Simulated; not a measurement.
CaGaSi (P-6m2), relaxed with PBE (plane waves, PAW): a = 4.150 Å, b = 4.150 Å, c = 4.364 Å, α = 90.00°, β = 90.00°, γ = 120.00°.

| Item | Result |
|---|---|
| ΔH_f (eV/atom) | -0.45 |

**Question.** The same phase is relaxed and computed with r²SCAN in the same code. What are the cell and these values now?

**Answer.** a = 4.109 Å, b = 4.109 Å, c = 4.391 Å, α = 90.00°, β = 90.00°, γ = 120.00°.

* **ΔH_f (eV/atom)**: -0.53

Standing as an ambient phase not checked: CaGaSi, P-6m2 (Ca on 1e, Ga on 1b, Si on 1d). Perhaps ordered models of mixed-site phases: CaGaSi, P-6m2 (Ca on 1e, Ga on 1b, Si on 1d). All cells were relaxed under the symmetry of their starts (and spin orders); stability against distortions was not tested throughout. Spin–orbit coupling is left out wherever it is not named.

Potentials: the later of the program's two PAW sets.

The program is a plane-wave DFT code.

Formation energies count from the lowest solids of the elements computed at the same level, not from gases.
